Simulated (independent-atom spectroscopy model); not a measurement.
**Photoelectron survey of Ba₃PbO**

Material: Ba₃PbO, density 6.485 g/cm³ (from a cell in the Crystallography Open Database). Simulated survey. Each area is atoms × Dirac-Hartree-Slater cross section × dipole angular factor (unpolarised light) × TPP-2M mean free path, with flat transmission and tabulated elemental binding energies, so there are no chemical shifts. The TPP-2M gap parameter is set to 0, which shortens the paths if the solid is an insulator. Listed are full shells bound by more than 14 eV, with kinetic energy above 150 eV and area above 1 % of the strongest (a doublet is listed only if both partners pass the cuts on binding and kinetic energy, and then whole if its stronger partner passes 1 %); Auger lines and the 2s levels of N, O and F are left out, and shallow levels are bands in real solids.

Input settings:

```yaml
task: "xps"
elements: ["Ba", "Pb", "O"]
counts: [3, 1, 1]
density: 6.485   # g/cm^3
photon_energy: 1486.7   # eV
source_analyser_angle: 90   # deg
valence_electrons: 16
tpp_gap_parameter: 0.0   # eV
```

Conditions: photon energy 1486.7 eV, 90° between source and analyser.

```csv
binding energy (eV),assignment,relative intensity
14.8,Ba 5p3/2,3.1
17.0,Ba 5p1/2,1.6
18.1,Pb 5d5/2,3.8
20.7,Pb 5d3/2,2.6
30.3,Ba 5s,1.7
83.3,Pb 5p3/2,3.2
89.9,Ba 4d5/2,23.7
92.6,Ba 4d3/2,16.5
106.4,Pb 5p1/2,1.3
136.9,Pb 4f7/2,26.5
141.7,Pb 4f5/2,20.8
147.0,Pb 5s,1.3
178.6,Ba 4p3/2,19.0
192.0,Ba 4p1/2,9.2
253.5,Ba 4s,7.9
412.2,Pb 4d5/2,23.7
434.3,Pb 4d3/2,15.5
532.0,O 1s,5.6
643.5,Pb 4p3/2,10.0
761.9,Pb 4p1/2,3.0
780.5,Ba 3d5/2,100.0
795.7,Ba 3d3/2,67.8
891.8,Pb 4s,2.6
1063.0,Ba 3p3/2,34.3
1137.0,Ba 3p1/2,13.7
1293.0,Ba 3s,7.7
```
